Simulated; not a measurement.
Fe$_{3}$GeTe$_{2}$: collinear spin orders tried at one geometry (relaxed with PBE), each a single point on a coarse k-mesh and not all checked for lower states; arrows give the direction of each atom's spin.

A (↑ ↑ ↑ 0 0 0):
```yaml
crystal:
  lattice:
    - [4.05336, 0.00000, 0.00000]
    - [-2.02668, 3.51031, 0.00000]
    - [0.00000, 0.00000, 37.00000]
  atoms:
    - { symbol: Fe, position: [0.00000, 0.00000, 0.53335] }
    - { symbol: Fe, position: [0.00000, 0.00000, 0.46665] }
    - { symbol: Fe, position: [0.33333, 0.66667, 0.50000] }
    - { symbol: Ge, position: [0.66667, 0.33333, 0.50000] }
    - { symbol: Te, position: [0.33333, 0.66667, 0.56959] }
    - { symbol: Te, position: [0.33333, 0.66667, 0.43041] }
```

B (↑ ↑ ↑ 0 0 0 ↓ ↓ ↓ 0 0 0):
```yaml
crystal:
  lattice:
    - [4.05336, 0.00000, 0.00000]
    - [0.00000, 7.02062, 0.00000]
    - [0.00000, 0.00000, 37.00000]
  atoms:
    - { symbol: Fe, position: [0.00000, 0.00000, 0.53335] }
    - { symbol: Fe, position: [0.00000, 0.00000, 0.46665] }
    - { symbol: Fe, position: [0.50000, 0.16667, 0.50000] }
    - { symbol: Ge, position: [0.00000, 0.33333, 0.50000] }
    - { symbol: Te, position: [0.50000, 0.16667, 0.56959] }
    - { symbol: Te, position: [0.50000, 0.16667, 0.43041] }
    - { symbol: Fe, position: [0.50000, 0.50000, 0.53335] }
    - { symbol: Fe, position: [0.50000, 0.50000, 0.46665] }
    - { symbol: Fe, position: [0.00000, 0.66667, 0.50000] }
    - { symbol: Ge, position: [0.50000, 0.83333, 0.50000] }
    - { symbol: Te, position: [0.00000, 0.66667, 0.56959] }
    - { symbol: Te, position: [0.00000, 0.66667, 0.43041] }
```

Question: Order them by energy (lowest first) at the level PBE (plane waves, PAW).

Answer: A (0 meV/atom), B (40 meV/atom)

Space group P-6m2 (Fe3GeTe2-type). The layer was typed in or built on a layer type; whether it exists free-standing was not checked. The PBE relaxation kept the symmetry of its start; whether a distortion lowers the energy is not shown. The runs shown start from the spins given; the last run of the workflow is ferromagnetic, chosen from 2 collinear starts compared on coarse meshes (ties went to the first, and starts can fall back to one state), not a proven ground state. No Hubbard U is applied. Spin–orbit coupling is left out wherever it is not named.

Potentials: the later of the program's two PAW sets.
